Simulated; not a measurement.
A run. Input:

Input:
```yaml
crystal:
  lattice:
    - [0.0, 5.095478472, 5.095478472]
    - [5.095478472, 0.0, 5.095478472]
    - [5.095478472, 5.095478472, 0.0]
  atoms:
    - { symbol: Ca, position: [0.2643859084, 0.7356140916, 0.7356140916] }
    - { symbol: Ca, position: [0.7356140916, 0.2643859084, 0.2643859084] }
    - { symbol: Ca, position: [0.7356140916, 0.2643859084, 0.7356140916] }
    - { symbol: Ca, position: [0.2643859084, 0.7356140916, 0.2643859084] }
    - { symbol: Ca, position: [0.7356140916, 0.7356140916, 0.2643859084] }
    - { symbol: Ca, position: [0.2643859084, 0.2643859084, 0.7356140916] }
    - { symbol: Sb, position: [0.25, 0.25, 0.25] }
    - { symbol: Sb, position: [0.75, 0.75, 0.75] }
    - { symbol: P, position: [0.0, 0.0, 0.0] }
    - { symbol: N, position: [0.5, 0.5, 0.5] }
kpoints:
  mp_grid: { grid: [5, 5, 5] }
  band_path:
    path:
      - [[0.0, 0.0, 0.0], [0.5, 0.0, 0.5], [0.625, 0.25, 0.625]]  # Γ-X-U
      - [[0.375, 0.375, 0.75], [0.0, 0.0, 0.0], [0.5, 0.5, 0.5], [0.5, 0.25, 0.75], [0.5, 0.0, 0.5]]  # K-Γ-L-W-X
      - [VBM, CBM]
    npoints: 18
hamiltonian:
  xc: r2scan
  pseudopotentials: { kind: paw }
scf:
  n_extra_bands: 20
  convergence: { dr2_threshold: 0.0000000001 }
  occupations: { method: fixed }
checkpoint: { write: static.run }
output:
  forces: true
  stress: true
  eigenvalues: true
  cutoff_correction: 700 eV
  dos:
    e_range: [-15.0, 12.0]
    de: 0.05
    nscf_kmesh: { grid: [7, 7, 7] }
    projected: { site_lists: { cell: [Ca, N, P, Sb] } }
```

Output (shortened):

```
Pseudopotential: Ca, paw, valence charge 10
Pseudopotential: Sb, paw, valence charge 15
Pseudopotential: P, paw, valence charge 5
Pseudopotential: N, paw, valence charge 5
Functional definition: r2SCAN
Crystal: 10 atoms, lattice volume = 264.597 Å³
Basis set: ecut = 500 eV, 6735 PW (Γ), exchange–correlation on 216×216×216 points (64 copies of the dense FFT grid, shifted against one another)
Bands: 70, of which v1, the nominal top of the filled ones, is band 50 counted from 1 (49 counted from 0)
Symmetry: 48 space group operations
Space group: Fm-3m (ITA 225), of the structure as read, at distance tolerance 6.4e-5 Å
k-points: 10 of 125
SCF iter   1: F=—  HF=-25084.394965 eV  |F-HF|=—  |Δ(HF+E_count)|=         —  Δρ=5.67e-3  dr2=1.03e-1  dr2_τ=1.00e-1  ethr=1.77e-3  ⟨swp⟩=6.3  Hψ=2516  notcnv=0  defer=170
preconditioner: auto → Resta (q_TF=auto, 2.320 Å⁻¹)
SCF iter   2: F=—  HF=-25084.708051 eV  |F-HF|=—  |Δ(HF+E_count)|=   3.13e-1  Δρ=3.04e-3  dr2=2.89e-2  dr2_τ=7.43e-4  ethr=1.03e-4  ⟨swp⟩=3.0  Hψ=1193  notcnv=0  defer=180
SCF iter   3: F=—  HF=-25084.704577 eV  |F-HF|=—  |Δ(HF+E_count)|=   3.47e-3  Δρ=6.07e-4  dr2=8.05e-4  dr2_τ=1.41e-4  ethr=2.89e-5  ⟨swp⟩=3.8  Hψ=1208  notcnv=0  defer=180
SCF iter   4: F=—  HF=-25084.705022 eV  |F-HF|=—  |Δ(HF+E_count)|=   4.45e-4  Δρ=2.10e-4  dr2=1.43e-4  dr2_τ=7.08e-6  ethr=8.05e-7  ⟨swp⟩=2.4  Hψ=770  notcnv=0  defer=180
SCF iter   5: F=—  HF=-25084.705059 eV  |F-HF|=—  |Δ(HF+E_count)|=   3.69e-5  Δρ=1.22e-4  dr2=4.91e-5  dr2_τ=5.93e-6  ethr=1.43e-7  ⟨swp⟩=2.5  Hψ=749  notcnv=0  defer=179
SCF iter   6: F=—  HF=-25084.705062 eV  |F-HF|=—  |Δ(HF+E_count)|=   2.89e-6  Δρ=3.65e-5  dr2=3.71e-6  dr2_τ=4.45e-7  ethr=4.91e-8  ⟨swp⟩=2.5  Hψ=747  notcnv=0  defer=174
SCF iter   7: F=—  HF=-25084.704955 eV  |F-HF|=—  |Δ(HF+E_count)|=   1.07e-4  Δρ=5.42e-6  dr2=6.87e-8  dr2_τ=7.09e-9  ethr=3.71e-9  ⟨swp⟩=2.8  Hψ=928  notcnv=0  defer=171
SCF iter   8: F=—  HF=-25084.704955 eV  |F-HF|=—  |Δ(HF+E_count)|=   1.06e-7  Δρ=1.80e-6  dr2=1.09e-8  dr2_τ=1.12e-10  ethr=6.87e-11  ⟨swp⟩=3.0  Hψ=840  notcnv=0  defer=169
SCF iter  10: F=-25084.704955 eV  HF=-25084.704955 eV  |F-HF|=3.64e-12  |Δ(HF+E_count)|=  3.53e-10  Δρ=1.26e-7  dr2=5.79e-11  dr2_τ=3.07e-12  ethr=1.00e-12  ⟨swp⟩=23.0  Hψ=5835  notcnv=0
SCF 1 converged in 10 iterations: F = -25084.704955 eV  dr2 = 5.79e-11
NSCF: frozen V_eff on 16 k-points
NSCF: frozen V_eff on 16 k-points
NSCF: frozen V_eff on 5 k-points
NSCF: frozen V_eff on 2 k-points
NSCF: frozen V_eff on 2 k-points
NSCF: frozen V_eff on 2 k-points
NSCF: frozen V_eff on 2 k-points
NSCF: frozen V_eff on 129 k-points
NSCF: frozen V_eff on 20 k-points
SCF converged after 10 iterations
Free energy (F): -25084.704955 eV
Harris-Foulkes:  -25084.704955 eV  (|F-HF|=3.64e-12)
Internal energy: -25084.704955 eV  (E = F + TS)
E sigma→0 (E₀):  -25084.704955 eV
Estimated correction to a cutoff of 700 eV: -0.009350 eV
Fermi energy:    7.476021 eV
--- Per-component energies (eV) ---
  E_band       = -1263.967582
  E_kinetic    = 2285.352019
  E_local      = -8124.113594  (includes V_loc(G=0)·N_el)
  E_nonlocal   = 1186.022630
  E_hartree    = 3117.028337
  E_xc         = -1196.192078
  E_vxc        = -1521.849491  (∫ρ·V_xc dr)
  E_paw        = -15094.569152  (= ΣΔE_a)
  E_vpaw       = -1414.750591  (= ΣTr[D̂ρ^β])
  E_aug_tail   = -0.000008  (compensation charges beyond the density's cutoff)
  E_vtau       = 91.314700  (kinetic-family band-sum trace: ∫τ·v_τ [+ j·A + Jᵃ·Aᵃ] dr)
  E_ewald      = -7257.800783
  E_core_change = -0.432324  (= ΣΔE_core)
  E_smearing   =  0.000000  (= −TS)
  E_closure    =  0.000000  (closes the sum)
  Σ components = -25084.704955   (vs F -25084.704955, Δ=0.00e0)
  [band-id]    e_kinetic+e_local+e_nonlocal+2·e_hartree+e_vxc+e_vpaw+e_augmentation_tail+e_vtau = -1263.967662   (vs E_band -1263.967582, Δ=-7.98e-5)
--- Forces (eV/Å), atoms counted from 1 ---
  atom   1  Ca    -0.00064523     0.00000000     0.00000000
  atom   2  Ca     0.00064523     0.00000000     0.00000000
  atom   3  Ca     0.00000000    -0.00064523     0.00000000
  atom   4  Ca     0.00000000     0.00064523     0.00000000
  atom   5  Ca     0.00000000     0.00000000    -0.00064523
  atom   6  Ca     0.00000000     0.00000000     0.00064523
  atom   7  Sb     0.00000000     0.00000000     0.00000000
  atom   8  Sb     0.00000000     0.00000000     0.00000000
  atom   9  P      0.00000000     0.00000000     0.00000000
  atom  10  N      0.00000000     0.00000000     0.00000000
  max |Σ_I F_I| component: 7.23e-19 eV/Å
--- Stress (GPa, compression-positive) ---
        0.006522       0.000000       0.000000
        0.000000       0.006522       0.000000
        0.000000       0.000000       0.006522
  P = ⅓ Tr σ = 0.0065 GPa (0.065 kbar)
--- Band table (eV; the first three rows and the last of 10) ---
  k-point 0: bands = ["-34.9220", "-34.8851", "-34.8851", "-34.8851", "-34.8674", "-34.8674", "-20.9724", "-20.9724", "-20.9724", "-20.9723", "-20.9723", "-20.9723", "-20.9696", "-20.9696", "-20.9687", "-20.9687", "-15.3113", "-15.2315", "-15.2315", …
  k-point 1: bands = ["-34.9199", "-34.8873", "-34.8841", "-34.8841", "-34.8684", "-34.8684", "-20.9725", "-20.9725", "-20.9725", "-20.9724", "-20.9724", "-20.9724", "-20.9695", "-20.9695", "-20.9688", "-20.9688", "-15.2880", "-15.2244", "-15.2229", …
  k-point 2: bands = ["-34.9155", "-34.8916", "-34.8820", "-34.8820", "-34.8705", "-34.8705", "-20.9725", "-20.9725", "-20.9725", "-20.9725", "-20.9725", "-20.9725", "-20.9693", "-20.9693", "-20.9691", "-20.9691", "-15.2545", "-15.2169", "-15.2050", …
  k-point 9: bands = ["-34.9130", "-34.8885", "-34.8852", "-34.8835", "-34.8728", "-34.8693", "-20.9726", "-20.9726", "-20.9726", "-20.9725", "-20.9725", "-20.9724", "-20.9696", "-20.9694", "-20.9690", "-20.9689", "-15.2186", "-15.2180", "-15.1973", …
```

Cost: roughly 3 core-minutes on shared cores.

The start of the workflow was typed in or built on a structure type; neither database checked (COD, Materials Project) lists it. Its standing as an ambient phase is unchecked. The r²SCAN relaxation kept the symmetry of its start; whether a distortion lowers the energy is not shown. Scalar-relativistic: spin–orbit coupling is off unless named, which matters more the heavier the elements.

Potentials: the later of the program's two PAW sets.

The program is a plane-wave DFT code.
